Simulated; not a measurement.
Field gradients of RbLiMoO4 from run to run

Cell of run 1: a computed structure from the Materials Project (it need not be an observed phase), atoms as given.

Space group Cc (No. 9); a = 9.9424, b = 5.8003, c = 10.2333 Å, β = 110.76°.

```csv
site,Wyckoff,site symmetry,x,y,z
Rb,4a,1,0.2526,0.2237,0.5023
Li,4a,1,0.3745,0.2422,0.8724
Mo,4a,1,0.4995,0.2482,0.2481
O7,4a,1,0.9567,0.9594,0.7771
O8,4a,1,0.4888,0.2140,0.0702
O9,4a,1,0.3735,0.9441,0.7815
O12,4a,1,0.6792,0.1836,0.3634
```

One atom of each set is listed; the run and its k-mesh use a cell of 14 atoms with edges of 5.76, 5.76, 10.23 Å.

All runs are DFT with the program (plane waves and PAW, scalar-relativistic unless spin–orbit coupling is named, Γ-centred meshes, Fermi–Dirac smearing where given) in this cell.

Run 1: PBE, atoms as given; 420 eV, 5×5×3 k-points, smearing 0.02 eV.
Run 2: r2SCAN, atoms as given; 500 eV, 5×5×3 k-points, smearing 0.02 eV.
Run 3: PBEsol, atoms as given; 420 eV, 5×5×3 k-points, smearing 0.02 eV.

(1) What does each run give, and what moves the gradients most?

Results:

(1) 

```
run  O7 V_zz (η)  O8 V_zz (η)  O9 V_zz (η)  O12 V_zz (η)
  1  1.74 (0.28)  1.81 (0.21)  1.84 (0.29)   1.75 (0.18)
  2  1.91 (0.21)  1.98 (0.22)  2.06 (0.21)   1.93 (0.13)
  3  1.60 (0.33)  1.67 (0.23)  1.68 (0.36)   1.60 (0.25)
```

V_zz in 10²¹ V/m²; 4 of the 7 sets of like atoms are followed. Against run 1, the gradient tensors on these sites move by at most 0.23 in run 2 (O9), 0.16 in run 3 (O9).

Without spin–orbit coupling (the program notes it for Mo) the gradients can shift by some per cent, and by up to a factor of two, as the program warns. In runs 1, 2, 3 the atoms aren't at the calculated equilibrium (largest force 0.78, 1.2, 1.1 eV/Å).

Timing: 3 timed runs behind this (inputs of 14 atoms) took 56 s to 2.3 min of wall time each, on one thread of Arm Neoverse V1. Launch command: `dft run input.yaml --threads 1 --pin off --max-ram 2560MiB --backend cpu --events-out ev --progress --plain --runs-dir out`. The hosts were shared, and the program was a development build.
